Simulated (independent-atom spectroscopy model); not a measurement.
# X-ray reflectivity of V / Al / SrTiO₃

Calculated: specular X-ray reflectivity by Parratt recursion with Névot-Croce roughness and Henke factors; no beam divergence or background; θ is the grazing angle of incidence, not 2θ. Photon energy 6930.3 eV; layers from the top.

```
 layer  density (g/cm³)  thickness (nm)  roughness of its top (nm)
     V             5.29             2.9                       0.65
    Al             2.48             3.3                       0.96
SrTiO₃             5.12       substrate                       0.26
```

(θ (°), log₁₀ R): (0.100, -0.03), (0.150, -0.05), (0.200, -0.07), (0.250, -0.09), (0.300, -0.14), (0.350, -0.31), (0.400, -1.62), (0.450, -2.64), (0.500, -2.17), (0.550, -1.97), (0.600, -1.90), (0.650, -1.89), (0.700, -1.93), (0.750, -1.99), (0.800, -2.08), (0.850, -2.19), (0.900, -2.32), (0.950, -2.47), (1.000, -2.64), (1.050, -2.85), (1.100, -3.08), (1.150, -3.37), (1.200, -3.72), (1.250, -4.16), (1.300, -4.62), (1.350, -4.62), (1.400, -4.34), (1.450, -4.15), (1.500, -4.04), (1.550, -3.99), (1.600, -3.98), (1.650, -4.02), (1.700, -4.09), (1.750, -4.19), (1.800, -4.33), (1.850, -4.52), (1.900, -4.75), (1.950, -5.04), (2.000, -5.43), (2.050, -5.83), (2.100, -5.86), (2.150, -5.57), (2.200, -5.34), (2.250, -5.19), (2.300, -5.11), (2.350, -5.07), (2.400, -5.06), (2.450, -5.09), (2.500, -5.15), (2.550, -5.22)

The reflectivity stays below one half from 0.35° on. Away from its ends the grid shows 3 minima deeper than 0.02 in log₁₀ R, and log₁₀ R is -5.2 at 2.55°.
